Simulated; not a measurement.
A run. Input:

Input:
```yaml
crystal:
  lattice:
    - [0.0, 2.9052981043, 2.9052981043]
    - [2.9052981043, 0.0, 2.9052981043]
    - [2.9052981043, 2.9052981043, 0.0]
  atoms:
    - { symbol: Sr, position: [0.0, 0.0, 0.0] }
    - { symbol: F, position: [0.75, 0.75, 0.75] }
    - { symbol: F, position: [0.25, 0.25, 0.25] }
kpoints:
  mp_grid: { grid: [6, 6, 6] }
hamiltonian:
  xc: hse06
  pseudopotentials: { kind: paw }
magnetization: { noncollinear: true, spin_orbit: true }
scf:
  n_extra_bands: 12
  occupations: { method: gaussian, width: 0.02 }
output:
  eigenvalues: true
  eigenstates:
    e_range: [-9.0, 21.4]
    kpoints:
      - [0.5, 0.0, 0.5]  # VBM
      - [0.0, 0.0, 0.0]  # CBM
      - [0.0, 0.0, 0.0]  # GAMMA
      - [0.5, 0.0, 0.5]  # X
      - [0.5, 0.5, 0.5]  # L
      - [0.5, 0.25, 0.75]  # W
      - [0.375, 0.375, 0.75]  # K
      - [0.625, 0.25, 0.625]  # U
```

Output (shortened):

```
Pseudopotential: Sr, paw_fr, valence charge 10
Pseudopotential: F, paw_fr, valence charge 7
Functional definition: HSE06
non-collinear run that drives no moment, with spin-orbit …
Crystal: 3 atoms, lattice volume = 49.046 Å³
Basis set: ecut = 420 eV, 941 PW (Γ)
Bands: 36, of which v1, the nominal top of the filled ones, is band 24 counted from 1 (23 counted from 0)
Symmetry: 48 space group operations + 48 with time reversal
k-points: 16 of 216
Projection manifold: j_resolved (fully-relativistic pseudo-atomic orbitals)
SCF iter   1: F=—  HF=-5170.231213 eV  |F-HF|=—  |Δ(HF+E_count)|=         —  Δρ=1.32e-1  dr2=7.85e0  dr2_m=0.00e0 (ungated)  ethr=1.00e-1  |M|=0.00e0 ∫|m|=0.00e0 μB  |m|>n=0.0e0 m-floor=0.0e0 τ_xc=0.0e0  β_m=0.30  ⟨swp⟩=6.2  Hψ=2321  notcnv=0
preconditioner: auto → none
iter 2 solved again at ethr=3.08e-3 eV; its pass at ethr=3.27e-2 eV (dr2=7.40e-1 eV) is discarded
SCF iter   2: F=—  HF=-5167.998151 eV  |F-HF|=—  |Δ(HF+E_count)|=    2.23e0  Δρ=3.14e-2  dr2=7.28e-1  dr2_m=0.00e0 (ungated)  ethr=3.08e-3  |M|=0.00e0 ∫|m|=0.00e0 μB  |m|>n=0.0e0 m-floor=0.0e0 τ_xc=0.0e0  β_m=0.32  ⟨swp⟩=2.2  Hψ=2604  notcnv=0
SCF iter   3: F=—  HF=-5167.815528 eV  |F-HF|=—  |Δ(HF+E_count)|=   1.83e-1  Δρ=1.63e-2  dr2=1.99e-1  dr2_m=0.00e0 (ungated)  ethr=3.03e-3  |M|=0.00e0 ∫|m|=0.00e0 μB  |m|>n=0.0e0 m-floor=0.0e0 τ_xc=0.0e0  β_m=0.48  ⟨swp⟩=3.0  Hψ=1384  notcnv=0
SCF iter   4: F=—  HF=-5167.806091 eV  |F-HF|=—  |Δ(HF+E_count)|=   9.44e-3  Δρ=5.24e-3  dr2=8.18e-3  dr2_m=0.00e0 (ungated)  ethr=8.28e-4  |M|=0.00e0 ∫|m|=0.00e0 μB  |m|>n=0.0e0 m-floor=0.0e0 τ_xc=0.0e0  β_m=0.72  ⟨swp⟩=3.6  Hψ=1510  notcnv=0
SCF iter   5: F=-5167.813059 eV  HF=-5167.813327 eV  |F-HF|=2.68e-4  |Δ(HF+E_count)|=   7.24e-3  Δρ=9.56e-4  dr2=2.93e-4  dr2_m=0.00e0 (ungated)  ethr=3.41e-5  |M|=0.00e0 ∫|m|=0.00e0 μB  |m|>n=0.0e0 m-floor=0.0e0 τ_xc=0.0e0  ⟨swp⟩=4.6  Hψ=1652  notcnv=0  defer=2
SCF 1 stopped early in 5 iterations: F = -5167.813059 eV  dr2 = 2.93e-4
Crystal: 3 atoms, lattice volume = 49.046 Å³
Projection manifold: j_resolved (fully-relativistic pseudo-atomic orbitals)
Exchange kernel: α = 0.2500, screened, ω = 0.2079 Å⁻¹, Wigner–Seitz truncation, v(0) = 1046.7326 eV·Å³, q-mesh 6×6×6, nearest image of the exchange supercell L …
Frozen-core exchange: fock
SCF iter   1: F=—  HF=-5168.660974 eV  |F-HF|=—  |Δ(HF+E_count)|=         —  Δρ=9.29e-3  dr2=5.21e-2  dr2_m=0.00e0 (ungated)  ethr=1.22e-5  |M|=0.00e0 ∫|m|=0.00e0 μB  |m|>n=0.0e0 m-floor=0.0e0 τ_xc=0.0e0  β_m=0.30  ⟨swp⟩=5.1  Hψ=2384  notcnv=0
preconditioner: auto → none
SCF iter   2: F=—  HF=-5168.646303 eV  |F-HF|=—  |Δ(HF+E_count)|=   1.47e-2  Δρ=4.39e-3  dr2=6.69e-3  dr2_m=0.00e0 (ungated)  ethr=1.22e-5  |M|=0.00e0 ∫|m|=0.00e0 μB  |m|>n=0.0e0 m-floor=0.0e0 τ_xc=0.0e0  β_m=0.65  ⟨swp⟩=4.0  Hψ=1944  notcnv=0
SCF iter   3: F=—  HF=-5168.651157 eV  |F-HF|=—  |Δ(HF+E_count)|=   4.85e-3  Δρ=3.61e-3  dr2=5.25e-3  dr2_m=0.00e0 (ungated)  ethr=1.22e-5  |M|=0.00e0 ∫|m|=0.00e0 μB  |m|>n=0.0e0 m-floor=0.0e0 τ_xc=0.0e0  β_m=0.65  ⟨swp⟩=4.0  Hψ=1858  notcnv=0
SCF iter   4: F=—  HF=-5168.649362 eV  |F-HF|=—  |Δ(HF+E_count)|=   1.80e-3  Δρ=2.68e-4  dr2=2.49e-5  dr2_m=0.00e0 (ungated)  ethr=1.22e-5  |M|=0.00e0 ∫|m|=0.00e0 μB  |m|>n=0.0e0 m-floor=0.0e0 τ_xc=0.0e0  β_m=0.73  ⟨swp⟩=3.4  Hψ=1572  notcnv=0
SCF iter   5: F=-5168.649366 eV  HF=-5168.649366 eV  |F-HF|=4.44e-8  |Δ(HF+E_count)|=   4.21e-6  Δρ=3.71e-5  dr2=3.08e-6  dr2_m=0.00e0 (ungated)  ethr=9.29e-8  |M|=0.00e0 ∫|m|=0.00e0 μB  |m|>n=0.0e0 m-floor=0.0e0 τ_xc=0.0e0  ⟨swp⟩=3.2  Hψ=1160  notcnv=0
SCF 2 stopped early in 5 iterations: F = -5168.649366 eV  dr2 = 3.08e-6
hybrid outer 1: dexx = +6.244e-3 eV, tail = 1.60e-5 eV
Crystal: 3 atoms, lattice volume = 49.046 Å³
Projection manifold: j_resolved (fully-relativistic pseudo-atomic orbitals)
Exchange kernel: α = 0.2500, screened, ω = 0.2079 Å⁻¹, Wigner–Seitz truncation, v(0) = 1046.7326 eV·Å³, q-mesh 6×6×6, nearest image of the exchange supercell L …
Frozen-core exchange: fock
SCF iter   1: F=—  HF=-5168.649595 eV  |F-HF|=—  |Δ(HF+E_count)|=         —  Δρ=2.07e-4  dr2=9.40e-6  dr2_m=0.00e0 (ungated)  ethr=3.33e-7  |M|=0.00e0 ∫|m|=0.00e0 μB  |m|>n=0.0e0 m-floor=0.0e0 τ_xc=0.0e0  β_m=0.30  ⟨swp⟩=3.9  Hψ=1563  notcnv=0
preconditioner: auto → none
SCF iter   2: F=—  HF=-5168.649593 eV  |F-HF|=—  |Δ(HF+E_count)|=   2.26e-6  Δρ=8.42e-5  dr2=3.07e-6  dr2_m=0.00e0 (ungated)  ethr=3.90e-8  |M|=0.00e0 ∫|m|=0.00e0 μB  |m|>n=0.0e0 m-floor=0.0e0 τ_xc=0.0e0  β_m=0.65  ⟨swp⟩=2.5  Hψ=978  notcnv=0
iter 3 solved again at ethr=2.50e-11 eV; its pass at ethr=1.26e-8 eV (dr2=5.99e-9 eV) is discarded
SCF iter   3: F=-5168.649592 eV  HF=-5168.649592 eV  |F-HF|=6.85e-10  |Δ(HF+E_count)|=   9.18e-7  Δρ=8.39e-6  dr2=2.33e-8  dr2_m=0.00e0 (ungated)  ethr=2.50e-11  |M|=0.00e0 ∫|m|=0.00e0 μB  |m|>n=0.0e0 m-floor=0.0e0 τ_xc=0.0e0  ⟨swp⟩=3.9  Hψ=2821  notcnv=0
SCF 3 converged in 3 iterations: F = -5168.649592 eV  dr2 = 2.33e-8
hybrid outer 2: dexx = +2.742e-7 eV, tail = 5.32e-8 eV, Δε = 1.75e-3 eV (about 1.20e-4 eV left of the loop's levels)
NSCF: frozen V_eff on 8 k-points
hybrid SCF converged: 2 outer / 8 inner (+5 warm-up), last move |dexx| = 2.74e-7 eV, tail = 5.32e-8 eV
Stability not checked (fock_operator)
Magnetization: |M| = 0.0000 μB,  M = (+0.0000, +0.0000, +0.0000) μB
Absolute magnetization: 0.0000 μB (∫|m|)
  site 0: m = (+0.0000, +0.0000, +0.0000) μB, |m| = 0.0000 μB  (R = 1.04 Å)
  site 1: m = (+0.0000, +0.0000, +0.0000) μB, |m| = 0.0000 μB  (R = 1.04 Å)
  site 2: m = (+0.0000, +0.0000, +0.0000) μB, |m| = 0.0000 μB  (R = 1.04 Å)
Free energy (F): -5168.649592 eV
Frozen-core exchange: fock
Harris-Foulkes:  -5168.649592 eV  (|F-HF|=6.85e-10)
Internal energy: -5168.649592 eV  (E = F + TS)
E sigma→0 (E₀):  -5168.649592 eV
Fermi energy:    5.919830 eV
--- Per-component energies (eV) ---
  E_band       = -194.334150
  E_kinetic    = 664.843078
  E_local      = -1811.378264  (includes V_loc(G=0)·N_el)
  E_nonlocal   = 345.754275
  E_hartree    = 601.068020
  E_xc         = -267.820760
  E_vxc        = -293.704488  (∫ρ·V_xc dr)
  E_exx        = -77.133166  (= α·E_x^exact, valence–valence)
  E_paw        = -3088.160466  (= ΣΔE_a)
  E_vpaw       = -147.721869  (= ΣTr[D̂ρ^β])
  E_aug_tail   = 0.004175  (compensation charges beyond the density's cutoff)
  E_ewald      = -1535.398063
  E_core_change = -0.428420  (= ΣΔE_core)
  E_smearing   =  0.000000  (= −TS)
  E_closure    = 0.000000  (closes the sum)
  Σ components = -5168.649592   (vs F -5168.649592, Δ=0.00e0)
  [band-id]    e_kinetic+e_local+e_nonlocal+2·e_hartree+e_vxc+2·e_exx+e_vpaw+e_augmentation_tail = -194.333385   (vs E_band -194.334150, Δ=7.66e-4)
--- Band table (eV; the first three rows and the last of 16) ---
  k-point 0: bands = ["-30.0080", "-30.0080", "-19.4995", "-19.4995", "-19.0986", "-19.0986", "-11.4538", "-11.4538", "-10.2792", "-10.2792", "-10.2792", "-10.2792", "-0.3328", "-0.3328", "-0.2796", "-0.2796", "-0.2796", "-0.2796", "1.2793", "1.2793", …
  k-point 1: bands = ["-29.9917", "-29.9917", "-19.5235", "-19.5235", "-19.1422", "-19.1422", "-11.4595", "-11.4595", "-10.3047", "-10.3047", "-10.2788", "-10.2788", "-0.1993", "-0.1993", "-0.1580", "-0.1580", "-0.0428", "-0.0428", "1.0907", "1.0907", …
  k-point 2: bands = ["-29.9587", "-29.9587", "-19.5421", "-19.5421", "-19.2614", "-19.2614", "-11.4696", "-11.4696", "-10.3545", "-10.3545", "-10.2675", "-10.2675", "0.0586", "0.0586", "0.1002", "0.1002", "0.4518", "0.4518", "0.6973", "0.6973", "1.0580", …
  k-point 15: bands = ["-29.9203", "-29.9203", "-19.5641", "-19.5641", "-19.3915", "-19.3915", "-11.4998", "-11.4998", "-10.4580", "-10.4580", "-10.1941", "-10.1941", "-0.3918", "-0.3918", "0.2633", "0.2633", "0.6458", "0.6458", "0.9789", "0.9789", "1.2112", …
```

Cost: roughly 5 core-minutes on shared cores.

The points marked VBM and CBM come from a semilocal run.

Space group Fm-3m (fluorite). Symmetry was held in the HSE06 relaxation.

Potentials: the later of the program's two PAW sets.

The program is a plane-wave DFT code.
